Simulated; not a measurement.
SiSn (CsCl type, Pm-3m) at seven volumes, plane-wave PAW PBEsol, scaled uniformly. One row is withheld.

```json
[
 {"V (Å³/atom)": "18.585", "P (GPa)": "8.67"},
 {"V (Å³/atom)": "19.198", "P (GPa)": "5.27"},
 {"V (Å³/atom)": "19.811", "P (GPa)": "?"},
 {"V (Å³/atom)": "20.423", "P (GPa)": "0.00"},
 {"V (Å³/atom)": "21.036", "P (GPa)": "-1.95"},
 {"V (Å³/atom)": "21.649", "P (GPa)": "-3.62"},
 {"V (Å³/atom)": "22.261", "P (GPa)": "-5.01"}
]
```

### Question
Fit the shown pressures and predict the withheld one.

### Answer
P = (3/2)B₀(x^(7/2) − x^(5/2))[1 + (3/4)(B′ − 4)(x − 1)] with x = (V₀/V)^(2/3). Least squares on the six rows gives V₀ = 20.430 Å³/atom, B₀ = 72.3 GPa, B′ = 5.01. At V = 19.811, x = 1.0207 and P = 2.40 GPa. The run itself gave 2.40 GPa.

A made-up cell: these elements were put on the sites of a structure type; neither database checked (COD, Materials Project) lists it. Whether it is the stable phase at ambient conditions was not checked. The cell was relaxed with PBEsol under the symmetry of its start. At this level the phase is mechanically unstable. Spin–orbit coupling is left out wherever it is not named.

Potentials: the earlier of the program's two PAW sets. The files were generated under PBE; for other functionals the program regenerates the frozen cores, and for LDA and PBEsol the local potential too.
